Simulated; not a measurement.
An input:

Input:
```yaml
crystal:
  lattice:
    - [3.4533437391, -2.1015620184, 0.0]
    - [3.4533437391, 2.1015620184, 0.0]
    - [0.0, 0.0, 8.7033510023]
  atoms:
    - { symbol: Br, position: [0.642825527, 0.357174473, 0.3835853386] }
    - { symbol: Br, position: [0.857174473, 0.142825527, 0.8835853386] }
    - { symbol: Br, position: [0.142825527, 0.857174473, 0.1164146614] }
    - { symbol: Br, position: [0.357174473, 0.642825527, 0.6164146614] }
kpoints:
  mp_grid: { grid: [8, 8, 4] }
  band_path:
    path:
      - [[0.0, 0.0, 0.0], [0.5, 0.5, 0.0], [0.3425858913, 0.6574141087, 0.0]]  # Γ-Y-F_0
      - [[-0.3425858913, 0.3425858913, 0.0], [0.0, 0.0, 0.0], [0.0, 0.0, 0.5], [-0.3425858913, 0.3425858913, 0.5]]  # Δ_0-Γ-Z-B_0
      - [[0.3425858913, 0.6574141087, 0.5], [0.5, 0.5, 0.5], [0.5, 0.5, 0.0]]  # G_0-T-Y
      - [[0.0, 0.0, 0.0], [0.0, 0.5, 0.0], [0.0, 0.5, 0.5], [0.0, 0.0, 0.5], [0.5, 0.5, 0.5]]  # Γ-S-R-Z-T
      - [VBM, CBM]
    npoints: 10
hamiltonian:
  xc: r2scan
  dispersion: d4
  pseudopotentials: { paw: { folder: ./paw }, kind: paw }
scf:
  n_extra_bands: 8
  convergence: { dr2_threshold: 0.0000000001 }
  occupations: { method: fixed }
checkpoint: { write: static.run }
output:
  forces: true
  stress: true
  eigenvalues: true
  cutoff_correction: 700 eV
  dos:
    e_range: [-15.0, 12.0]
    de: 0.05
    nscf_kmesh: { grid: [12, 12, 5] }
    projected: { site_lists: { cell: [Br] } }
```

Q: How many symmetry operations and irreducible k-points will the run report?

A: 8 operations, 63 of 256 k-points.

Q: With a cutoff of 500 eV, how many plane waves at Γ?

A: 3237.

It took about 70 core-seconds (a rough figure) on shared server cores.

Space group Cmce (molecular I2 type). The cell was relaxed with r²SCAN+D4 under the symmetry of its start. The substance is a gas or liquid at ambient conditions; this is its low-temperature solid.

Potentials: the earlier of the program's two PAW sets. The files were generated under PBE; for other functionals the program regenerates the frozen cores, and for LDA and PBEsol the local potential too.

The program is a plane-wave DFT code.
